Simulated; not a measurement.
Sc2C:
```
CELL_PARAMETERS angstrom
      1.64950     0.95234     5.49089
     -1.64950     0.95234     5.49089
      0.00000    -1.90468     5.49089
ATOMIC_POSITIONS crystal
  Sc 0.74089 0.74089 0.74089
  Sc 0.25911 0.25911 0.25911
  C  0.00000 0.00000 0.00000
```

Relaxed with PBEsol.

Q: Decompose the optical modes at the zone centre into irreducible representations, and say which are infrared and Raman allowed.

A: Point group -3m: Γ_opt = A1g + A2u + Eg + Eu. Infrared: A2u, Eu. Raman: A1g, Eg.

Q: Assign frequencies (DFPT, plane-wave PAW PBEsol).

A: Eg 213, A1g 337, Eu 417, A2u 475 cm⁻¹.

Space group R-3m. The start of the workflow was typed in or built on a structure type; neither database checked (COD, Materials Project) lists it. Its standing as an ambient phase is unchecked. The cell was relaxed with PBEsol under the symmetry of its start; whether a distortion lowers the energy is not shown. No spin polarisation was allowed. As this level gives no gap, phonon frequencies hold no LO–TO term and depend on the k-mesh and smearing (Fermi–Dirac, 0.1 eV here).

Potentials: the earlier of the program's two PAW sets. The files were generated under PBE; for other functionals the program regenerates the frozen cores, and for LDA and PBEsol the local potential too.
